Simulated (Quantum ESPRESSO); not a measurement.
# Band energies of Rb$_{2}$Te

```
CELL_PARAMETERS angstrom
      0.00000     4.21483     4.21483
      4.21483     0.00000     4.21483
      4.21483     4.21483     0.00000
ATOMIC_POSITIONS crystal
  Rb 0.25000 0.25000 0.25000
  Rb 0.75000 0.75000 0.75000
  Te 0.00000 0.00000 0.00000
```

PBE (stringent potentials; pw.x of Quantum ESPRESSO, ONCV potentials, scalar-relativistic); path ΓXWKΓLUWLK,UX; energies in eV from the valence-band maximum.

```csv
k (1/Å),point,band 17,band 18,band 19,band 20,band 21,band 22,band 23,band 24
0.00,Γ,-10.41,-8.57,-0.24,-0.24,-0.24,1.99,4.38,4.38
0.37,,-10.39,-8.42,-0.62,-0.12,-0.12,3.23,4.04,4.77
0.75,X,-10.35,-8.30,-0.80,0.00,0.00,3.02,4.02,5.40
0.87,,-10.35,-8.30,-0.75,-0.06,0.00,3.06,4.10,5.37
1.12,W,-10.36,-8.30,-0.42,-0.42,-0.01,3.18,4.65,4.65
1.25,,-10.36,-8.30,-0.55,-0.28,-0.02,3.19,4.39,4.98
1.38,K,-10.36,-8.30,-0.60,-0.22,-0.03,3.20,4.29,5.29
1.68,,-10.38,-8.36,-0.52,-0.23,-0.11,3.57,4.30,4.65
2.07,,-10.41,-8.56,-0.29,-0.24,-0.23,2.11,4.38,4.40
2.17,Γ,-10.41,-8.57,-0.24,-0.24,-0.24,1.99,4.38,4.38
2.39,,-10.42,-8.51,-0.40,-0.21,-0.21,2.49,4.43,4.43
2.82,L,-10.51,-8.35,-0.61,-0.10,-0.10,3.92,4.19,4.74
3.16,,-10.37,-8.31,-0.53,-0.28,-0.04,3.35,4.38,5.09
3.27,U,-10.36,-8.30,-0.60,-0.22,-0.03,3.20,4.29,5.29
3.54,W,-10.36,-8.30,-0.42,-0.42,-0.01,3.18,4.65,4.65
3.63,,-10.37,-8.30,-0.43,-0.40,-0.02,3.22,4.62,4.69
3.98,,-10.48,-8.34,-0.60,-0.12,-0.09,3.98,4.03,4.77
4.06,L,-10.51,-8.35,-0.61,-0.10,-0.10,3.92,4.19,4.74
4.22,,-10.44,-8.34,-0.57,-0.17,-0.08,3.84,4.10,4.83
4.52,K,-10.36,-8.30,-0.60,-0.22,-0.03,3.20,4.29,5.29
4.52,U,-10.36,-8.30,-0.60,-0.22,-0.03,3.20,4.29,5.29
4.78,X,-10.35,-8.30,-0.80,0.00,0.00,3.02,4.02,5.40
```

The PBE gap is indirect, 1.99 eV, from X to Γ; the smallest direct gap is 2.23 eV. Another valence extremum on the path lies within 0.02 eV, too close to call.

Without spin-orbit coupling, band edges of such heavy elements can be off by tenths of an eV.

Geometry relaxed with PBEsol.

The structure is a Materials Project entry; no match was found in the copy of COD used, and its stability was not checked.
